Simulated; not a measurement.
The end point of a relaxation of Ru. Space group P6₃/mmc (No. 194), AFLOW prototype A_hP4_194_f (as in C). Level of theory: r2SCAN (plane waves to 500 eV, PAW, scalar-relativistic).

```xyz
4
Lattice="3.7011 0.0000 0.0000 -1.8505 3.2052 0.0000 0.0000 0.0000 6.6775" Properties=species:S:1:pos:R:3 pbc="T T T"
Ru     0.0000     2.1368     0.4550
Ru     1.8505     1.0684     3.7937
Ru     1.8505     1.0684     6.2225
Ru     0.0000     2.1368     2.8838
```

For Ru, the volume per atom comes out as 19.80 Å³. The band gap is zero (metallic) and the density of states at the Fermi level is about 0.62 states/eV/atom (0.05 eV Fermi–Dirac broadening, 15×15×7 k-mesh). The shortest distances is Ru–Ru 2.32 Å and the k-mesh is 15×15×7.

Band energies at high-symmetry points (eV from the Fermi level; labels of this space group; no spin-orbit coupling), from −5 eV up to 1.6 eV:

```tsv
point	energies
Γ	-4.50 -4.50 -4.36 -4.36 -4.21 -3.53 -3.53 -3.52 -3.46 -3.46 -3.07 -1.54 -0.93 -0.16 -0.16 0.26 0.26
M	-4.87 -4.13 -4.05 -4.04 -3.54 -3.46 -3.26 -2.83 -2.65 -2.23 -1.57 -1.38 -1.25 -0.31 -0.28 -0.20 1.14 1.17
K	-4.84 -4.84 -4.43 -3.55 -2.92 -2.92 -2.69 -2.69 -2.66 -1.68 -1.68 -1.65 -1.65 -1.50 -0.67 1.21
A	-4.87 -4.87 -4.17 -4.17 -4.17 -4.17 -3.86 -3.86 -3.86 -3.86 -3.51 -3.51 -1.60 -1.60 0.27 0.27 0.27 0.27
L	-4.56 -4.56 -4.19 -4.19 -3.83 -3.83 -3.56 -3.56 -2.62 -2.62 -2.55 -2.55 -1.07 -1.07 -0.61 -0.61 1.07 1.07
H	-4.78 -4.78 -4.19 -4.19 -3.78 -3.78 -2.94 -2.94 -2.54 -2.54 -2.42 -2.42 -1.45 -1.45 -0.79 -0.79 1.48 1.48 1.55 1.55
```

No spin polarisation in the result.

The run could not lower the symmetry of its start; a shaken copy of this end point relaxes with r2SCAN to P6₃/mmc (No. 194), 1.18 eV/atom lower.

The relaxed structure here is a generated cell of Ru: the first start was made by placing the elements on the sites of a structure type, and the end was not matched to a known phase here, so it may be hypothetical. A known form of Ru has the same space group but another cell.
